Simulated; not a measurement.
# NiAs-type AcSe

Computed with an electronic-structure code (plane waves, PAW, 600 eV cutoff): PBEsol, scalar-relativistic, no spin polarisation, Γ-centred 10×10×4 mesh, 0.05 eV Gaussian smearing; PAW files: the program's generated set soft_2.

```
Ac Se
1.0
     4.23074    0.00000    0.00000
    -2.11537    3.66393    0.00000
     0.00000    0.00000    7.98153
Ac Se
2 2
Direct
  0.00000 0.00000 0.00000
  0.00000 0.00000 0.50000
  0.33333 0.66667 0.25000
  0.66667 0.33333 0.75000
```

The cell came from substitution into a structure type; whether the compound takes it is for experiment to say.

Q: Which orbitals carry the states at the Fermi level, and how many states are there?

A: Within 0.1 eV of it: Ac 6d 80 %, Ac 5f 8 % (shares among the projected shells). The density of states at the Fermi level is about 2.8 states/eV per cell, averaged over 0.3 eV.

Density of states (tetrahedra, averaged over 0.4 eV; states/eV per cell of 4 atoms; energy in eV from the Fermi level):

| E (eV) | DOS |
| --- | --- |
| -5.65 | 0.4 |
| -5.25 | 2.2 |
| -4.85 | 4.8 |
| -4.45 | 4.3 |
| -4.05 | 5.2 |
| -3.65 | 6.7 |
| -3.25 | 6.0 |
| -2.85 | 0.4 |
| -2.45 | 0.0 |
| -2.05 | 0.0 |
| -1.65 | 0.0 |
| -1.25 | 0.4 |
| -0.85 | 1.5 |
| -0.45 | 1.7 |
| -0.05 | 2.6 |
| 0.35 | 3.3 |
| 0.75 | 3.2 |
| 1.15 | 2.9 |
| 1.55 | 4.0 |
| 1.95 | 3.8 |
| 2.35 | 4.3 |
| 2.75 | 6.4 |
| 3.15 | 6.3 |
| 3.55 | 6.1 |
| 3.95 | 8.2 |

A formal count (Ac³⁺, Se²⁻) leaves 1 electron a formula unit beyond the anions' closed shells. It goes into the bands above the anion p states, which fits the metal found.

These numbers lack spin–orbit coupling.

A run of the PBEsol single point behind this (4 atoms in its input) needed 37 s on 4 threads of Arm Neoverse V1, with a peak memory of 1.3 GiB. The command was `dft run input.yaml --threads 4 --pin off --max-ram 4096MiB --backend cpu --events-out ev --progress --plain --runs-dir out`. The host was shared, and the program was a development build.
